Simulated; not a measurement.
MoPt (L1₀ or tetragonal B2), relaxed and computed with several functionals (plane waves, PAW).

```tsv
functional	a (Å)	c (Å)	V (Å³/atom)	ΔH_f (eV/atom)	B₀ by P(V) fit (GPa)
r²SCAN	2.711	4.125	15.16	-0.27	292
PBE	[?]	[?]	[?]	[?]	[?]
PBEsol	2.700	4.090	14.90	-0.29	301
```

Q: Some entries are withheld; supply them.

A: 
- PBE, a (Å): 2.730
- PBE, c (Å): 4.134
- PBE, V (Å³/atom): 15.41
- PBE, ΔH_f (eV/atom): -0.26
- PBE, B₀ by P(V) fit (GPa): 271

Typed or built starts, not in the databases checked: MoPt, L1₀ or tetragonal B2. All cells were relaxed under the symmetry of their starts (and spin orders); stability against distortions was not tested throughout. Named crystals with no word on spin ran without spin polarisation. Scalar-relativistic: spin–orbit coupling is off unless named, which matters more the heavier the elements.

Potentials: the earlier of the program's two PAW sets. The files were generated under PBE; for other functionals the program regenerates the frozen cores, and for LDA and PBEsol the local potential too.

The program is a plane-wave DFT code.

Formation energies count from the lowest solids of the elements computed at the same level, not from gases.
